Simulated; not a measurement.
The relaxed structure here is a generated cell of Cr: the first start was made by placing the elements on the sites of a structure type, and the end was not matched to a known phase here, so it may be hypothetical. Known forms of Cr include space group No. 229.

A relaxed structure of Cr. Space group Pm-3m (No. 221), simple cubic type. The numbers are results of PBEsol (plane waves to 420 eV, PAW, scalar-relativistic), not measurements.

Space group Pm-3m (No. 221); a = b = c = 2.309 Å, α = β = γ = 90.00°

```json
[
 {"atom": "Cr", "site": "1a", "symmetry": "m-3m", "x": "0.0000", "y": "0.0000", "z": "0.0000"}
]
```

```yaml
volume_per_atom: 12.31 Å³
density: 7.02 g/cm³
band_gap: zero (metallic)
Density of states at the Fermi level: about 1.5 states/eV/atom (0.05 eV Fermi–Dirac broadening, 20×20×20 k-mesh)
magnetic_moment: zero (the starting moments vanished)
shortest_distances: Cr–Cr 2.31 Å
k-mesh: 20×20×20
```

Band energies at high-symmetry points (eV from the Fermi level; labels of this space group; no spin-orbit coupling), from −5 eV up to 2.3 eV:

```json
[
 {"point": "Γ", "energies": "-3.33 -3.33"},
 {"point": "X", "energies": "-3.18 -2.52 -0.71 0.51 0.51"},
 {"point": "M", "energies": "-4.83 -1.73 0.97 0.97"},
 {"point": "R", "energies": "-3.13 -3.13 -3.13"}
]
```

No spin polarisation in the result: the starting moments vanished. A magnetic state may lie lower.

The run could not lose the symmetry of its start: the end is stationary, and may be a saddle point rather than a minimum.
